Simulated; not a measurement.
hypothetical Ta (diamond)

```
CELL_PARAMETERS angstrom
      0.00000     3.05197     3.05197
      3.05197     0.00000     3.05197
      3.05197     3.05197     0.00000
ATOMIC_POSITIONS crystal
  Ta 0.75000 0.75000 0.75000
  Ta 0.50000 0.50000 0.50000
```

This relaxed cell (volume V₀) is scaled evenly in all directions, its shape held. Symmetry pins the atoms to their sites.

The numbers are results of PBE (plane waves to 420 eV, PAW, scalar-relativistic), not measurements. k mesh 13×13×13 (Γ-centred), Fermi-Dirac smearing 0.05 eV. E stands for the smeared free energy. Stress and pressure are positive under compression. Spin-orbit coupling is left out, though Ta is heavy. Ta is run without spin polarisation. Ta was placed on the diamond prototype; in this space group it isn't among the measured cells at hand, so it is a hypothetical phase, unless it forms under other conditions; the measured ambient cells at hand have space group No. 229. Ta was relaxed with its symmetry unable to fall. ΔE is measured from the relaxed starting cell. The last digit holds for this mesh only.

```tsv
V (Å³/atom)	ΔE (meV/atom)
25.585	72.1
26.059	48.8
26.532	30.5
27.006	16.7
27.480	7.3
27.954	1.8
28.428	0.0
28.902	1.7
29.375	6.6
29.849	14.6
30.323	25.3
30.797	withheld
31.271	54.5
```

Problem. Fit a third-order Birch-Murnaghan form (E₀, V₀, B₀, B₀′ free) to the given rows and predict ΔE at V = 30.797.

Solution. Least squares on the 12 given rows: ΔE = E₀ + (9V₀B₀/16)·y²·[2 + (B₀′ − 4)y], y = (V₀/V)^(2/3) − 1, with V₀ = 28.427 Å³/atom, B₀ = 70.26 GPa (160.2 GPa = 1 eV/Å³; the term in eV is multiplied by 1000), B₀′ = 3.21, E₀ = 0.01 meV/atom; root-mean-square residual 0.02 meV/atom. At 30.797 the fit gives 38.7 meV/atom; the calculation gives 38.7 meV/atom, the same to the digits shown. For the pressure the fit gives -4.9 GPa against the computed -4.9 GPa.

(A scan under strain: stresses follow from slopes of the energy per volume, elastic moduli from its curvatures.)
